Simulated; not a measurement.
Unnamed-code input:

Unnamed-code input:
```yaml
crystal:
  lattice:
    - [5.6770108126, 0.0, 0.0]
    - [0.0, 5.6770108126, 0.0]
    - [0.0, 0.0, 6.8400890991]
  atoms:
    - { symbol: Si, position: [0.0809529003, 0.0809529003, 0.0] }
    - { symbol: Si, position: [0.4190470997, 0.5809529003, 0.75] }
    - { symbol: Si, position: [0.9190470997, 0.9190470997, 0.5] }
    - { symbol: Si, position: [0.5809529003, 0.4190470997, 0.25] }
    - { symbol: Si, position: [0.1649760101, 0.3716593623, 0.240609726] }
    - { symbol: Si, position: [0.1283406377, 0.6649760101, 0.990609726] }
    - { symbol: Si, position: [0.8350239899, 0.6283406377, 0.740609726] }
    - { symbol: Si, position: [0.8716593623, 0.3350239899, 0.490609726] }
    - { symbol: Si, position: [0.6649760101, 0.1283406377, 0.009390274] }
    - { symbol: Si, position: [0.6283406377, 0.8350239899, 0.259390274] }
    - { symbol: Si, position: [0.3350239899, 0.8716593623, 0.509390274] }
    - { symbol: Si, position: [0.3716593623, 0.1649760101, 0.759390274] }
kpoints:
  mp_grid: { grid: [5, 5, 4] }
basis: { xc_grid: 2 }
hamiltonian:
  xc: pbe
  pseudopotentials: { paw: { folder: ./paw }, kind: paw }
scf:
  occupations: { method: gaussian, width: 0.01 }
relax:
  f_tol: 0.01
  max_steps: 60
  cell: { stress_tol: 0.015 }
output: { eigenvalues: true }
```

Output (shortened):

```
Relaxation: its limit of steps is 60 (relax.max_steps)
Pseudopotentials: kind: paw
Pseudopotential: Si, paw, valence charge 4
Functional definition: PBE
Crystal: 12 atoms, lattice volume = 220.445 Å³
Basis set: ecut = 420 eV, 4331 PW (Γ), exchange–correlation on 80×80×96 points (8 copies of the dense FFT grid, shifted against one another)
Bands: 36, of which v1, the nominal top of the filled ones, is band 24 counted from 1 (23 counted from 0)
Symmetry: 8 space group operations
Space group: P43212 (ITA 96), of the structure as read, at distance tolerance 6.0e-5 Å
k-points: 18 of 100 (time reversal used)
Initial density: superposition of atomic densities (chi_scale 0.1, normalization cell)
Initial wavefunctions: pseudopotential atomic-orbital guess
Eigensolver: davidson
Functional: x = pbe(κ = 0.804, μ = 0.2195149727645171), c = pbe(β = 0.06672455060314922)
all-band conjugate gradients solve this SCF's bands
SCF 1 converged in 7 iterations: F = -7627.728760 eV  dr2 = 2.47e-8
relax step   1: F+E_penalty+E_count = -7627.72875966 eV  Δ(F+E_penalty+E_count) = +0.000e0 eV  max|allowed force component| = 6.339e-2 eV/Å  Δτ_max = 0.0000 Å  P = +0.033 GPa  Ω = 220.445 Å³  (7 SCF iters, dr2 threshold 1.00e-7 eV, accepted)
density extrapolation: transplant  |δρ|_rms = 3.979e-2 e/Å³  SAD shift = 1.219e-3 e/Å³
Crystal: 12 atoms, lattice volume = 220.181 Å³
Basis set: ecut = 420 eV, 4323 PW (Γ), exchange–correlation on 80×80×96 points (8 copies of the dense FFT grid, shifted against one another)
Initial density: handed on by an earlier stage of this run
Initial wavefunctions: those handed on with the density
SCF 2 converged in 4 iterations: F = -7627.730143 eV  dr2 = 5.64e-8
relax step   2: F+E_penalty+E_count = -7627.73014265 eV  Δ(F+E_penalty+E_count) = -1.383e-3 eV  max|allowed force component| = 1.422e-2 eV/Å  Δτ_max = 0.0060 Å  P = +0.024 GPa  Ω = 220.181 Å³  energy of the carried Pulay correction = +5.152e-6 eV  (4 SCF …
density extrapolation: transplant  |δρ|_rms = 3.980e-2 e/Å³  SAD shift = 2.919e-4 e/Å³
Crystal: 12 atoms, lattice volume = 220.235 Å³
Basis set: ecut = 420 eV, 4339 PW (Γ), exchange–correlation on 80×80×96 points (8 copies of the dense FFT grid, shifted against one another)
SCF 3 converged in 4 iterations: F = -7627.730414 eV  dr2 = 2.68e-9
relax step   3: F+E_penalty+E_count = -7627.73041381 eV  Δ(F+E_penalty+E_count) = -2.712e-4 eV  max|allowed force component| = 1.592e-3 eV/Å  Δτ_max = 0.0012 Å  P = -0.004 GPa  Ω = 220.235 Å³  energy of the carried Pulay correction = +4.094e-6 eV  (4 SCF …
density extrapolation: transplant  |δρ|_rms = 3.978e-2 e/Å³  SAD shift = 4.599e-5 e/Å³
Crystal: 12 atoms, lattice volume = 220.236 Å³
SCF 4 converged in 4 iterations: F = -7627.730421 eV  dr2 = 3.81e-10
relax step   4: F+E_penalty+E_count = -7627.73042118 eV  Δ(F+E_penalty+E_count) = -7.373e-6 eV  max|allowed force component| = 1.141e-3 eV/Å  Δτ_max = 0.0003 Å  P = -0.001 GPa  Ω = 220.236 Å³  energy of the carried Pulay correction = +4.088e-6 eV  (4 SCF …
Crystal: 12 atoms, lattice volume = 220.236 Å³
Initial wavefunctions: pseudopotential atomic-orbital guess (no wavefunctions were taken with the density)
SCF 5 converged in 4 iterations: F = -7627.730419 eV  dr2 = 4.57e-12
relax step   5: F+E_penalty+E_count = -7627.73041859 eV  Δ(F+E_penalty+E_count) = +2.589e-6 eV  max|allowed force component| = 1.141e-3 eV/Å  Δτ_max = 0.0000 Å  P = -0.001 GPa  Ω = 220.236 Å³  stress off target by 4.54e-3 GPa  SCF on the basis re-selected at …
SCF converged after 4 iterations
Stability not checked: this state was not tested for a lower state beside it, because too few of the mixer's solves of this state at the end of the SCF gave a …
Free energy (F): -7627.730419 eV
Harris-Foulkes:  -7627.730419 eV  (|F-HF|=5.46e-12)
Internal energy: -7627.730419 eV  (E = F + TS)
E sigma→0 (E₀):  -7627.730419 eV
Fermi energy:    7.312176 eV
--- Per-component energies (eV) ---
  E_band       = 100.915593
  E_kinetic    = 484.664072
  E_local      = -187.663897  (includes V_loc(G=0)·N_el)
  E_nonlocal   = 270.928353
  E_hartree    = 61.493615
  E_xc         = -676.906648
  E_vxc        = -572.389481  (∫ρ·V_xc dr)
  E_paw        = -6137.163690  (= ΣΔE_a)
  E_vpaw       = -17.611133  (= ΣTr[D̂ρ^β])
  E_aug_tail   = 0.000461  (compensation charges beyond the density's cutoff)
  E_ewald      = -1443.082685
  E_smearing   =  0.000000  (= −TS)
  E_closure    = 0.000000  (closes the sum)
  Σ components = -7627.730419   (vs F -7627.730419, Δ=0.00e0)
--- Forces (eV/Å), atoms counted from 1 ---
  atom   1  Si     0.00027432     0.00027432     0.00000000
  atom   2  Si    -0.00027432     0.00027432     0.00000000
  atom   3  Si    -0.00027432    -0.00027432     0.00000000
  atom   4  Si     0.00027432    -0.00027432     0.00000000
  atom   5  Si     0.00016060     0.00114109    -0.00025953
  atom   6  Si    -0.00114109     0.00016060    -0.00025953
  atom   7  Si    -0.00016060    -0.00114109    -0.00025953
  atom   8  Si     0.00114109    -0.00016060    -0.00025953
  atom   9  Si     0.00016060    -0.00114109     0.00025953
  atom  10  Si    -0.00114109    -0.00016060     0.00025953
  atom  11  Si    -0.00016060     0.00114109     0.00025953
  atom  12  Si     0.00114109     0.00016060     0.00025953
  max |Σ_I F_I| component: 6.94e-17 eV/Å
--- Stress (GPa, compression-positive) ---
        0.001138       0.000000       0.000000
        0.000000       0.001138       0.000000
        0.000000       0.000000      -0.004537
  P = ⅓ Tr σ = -0.0008 GPa (-0.008 kbar)
  The stress holds the Pulay correction. Without it, at fixed plane waves, as pw.x and ABINIT print it: P = -0.0039 GPa
  The stress includes an estimate of the error left by incomplete SCF convergence (largest component  0.0000 GPa; it does not cover the PAW one-centre terms).
--- Band table (eV; the first three rows and the last of 18) ---
  k-point 0: bands = ["-5.2576", "-2.6889", "-2.6889", "-1.5615", "-1.1058", "-0.9866", "-0.9866", "1.3286", "1.6264", "1.6264", "1.7232", "2.5562", "2.8443", "3.0494", "3.0494", "3.4715", "3.9648", "4.1096", "4.1096", "4.9022", "5.8001", "5.8575", "5.8575", …
  k-point 1: bands = ["-5.0836", "-3.7431", "-1.6323", "-1.5055", "-1.2451", "-0.9967", "-0.4903", "0.4903", "1.0210", "2.0552", "2.0938", "2.1335", "2.3803", "2.8878", "3.9841", "4.0868", "4.1242", "4.3727", "4.5261", "4.7623", "5.4732", "5.7388", "5.7436", …
  k-point 2: bands = ["-4.5690", "-4.5690", "-1.3841", "-1.3841", "-0.9260", "-0.9260", "-0.2246", "-0.2246", "1.4701", "1.4701", "1.7776", "1.7776", "2.7779", "2.7779", "4.1154", "4.1154", "4.6154", "4.6154", "4.9503", "4.9503", "5.5514", "5.5514", "5.9385", …
  k-point 17: bands = ["-3.4136", "-3.4136", "-2.7570", "-2.7570", "-1.8885", "-1.8885", "-1.3101", "-1.3101", "2.6399", "2.6399", "3.0420", "3.0420", "3.9860", "3.9860", "4.4175", "4.4175", "4.6695", "4.6695", "5.1540", "5.1540", "5.6255", "5.6255", …
  band table: 36 of 36 bands, residual norms ≤ 1.0e-3 eV
--- Relaxed structure (4 steps of the walk, 4 accepted, 1 SCFs on fresh bases) ---
  F+E_penalty+E_count = -7627.73041859 eV   max|allowed force component| = 1.141e-3 eV/Å   (the final SCF, on the basis selected at the relaxed cell)
to start a new deck from the relaxed geometry:
  cell:  # Å, volume = 220.2356 Å³
    - [5.6800657942373896, 0.0, 0.0]
    - [0.0, 5.6800657942373896, 0.0]
    - [0.0, 0.0, 6.826228786822905]
  atoms:
    - { symbol: Si, position: [0.08054750350864931, 0.08054750350864931, 0.0] }
    - { symbol: Si, position: [0.4194524964913506, 0.5805475035086494, 0.7500000000000001] }
    - { symbol: Si, position: [0.9194524964913505, 0.9194524964913505, 0.5] }
    - { symbol: Si, position: [0.5805475035086494, 0.4194524964913506, 0.25] }
    - { symbol: Si, position: [0.16542074441560276, 0.3717970429553256, 0.24143340194024715] }
    - { symbol: Si, position: [0.1282029570446744, 0.6654207444156027, 0.9914334019402471] }
    - { symbol: Si, position: [0.834579255584397, 0.6282029570446743, 0.7414334019402471] }
    - { symbol: Si, position: [0.8717970429553255, 0.33457925558439716, 0.49143340194024715] }
    - { symbol: Si, position: [0.6654207444156027, 0.1282029570446744, 0.008566598059752819] }
    - { symbol: Si, position: [0.6282029570446743, 0.834579255584397, 0.25856659805975274] }
    - { symbol: Si, position: [0.33457925558439716, 0.8717970429553255, 0.5085665980597528] }
    - { symbol: Si, position: [0.3717970429553256, 0.16542074441560276, 0.7585665980597528] }
```

Cost: roughly 50 core-seconds on shared cores.

Space group P4_32_12. The start of the workflow was typed in or built on a structure type; neither database checked (COD, Materials Project) lists it. It is not the phase usual at ambient conditions (space group No. 227). Symmetry was held in the PBE relaxation; whether a distortion lowers the energy is not shown.

Potentials: the earlier of the program's two PAW sets.

The unnamed code is a plane-wave DFT program.
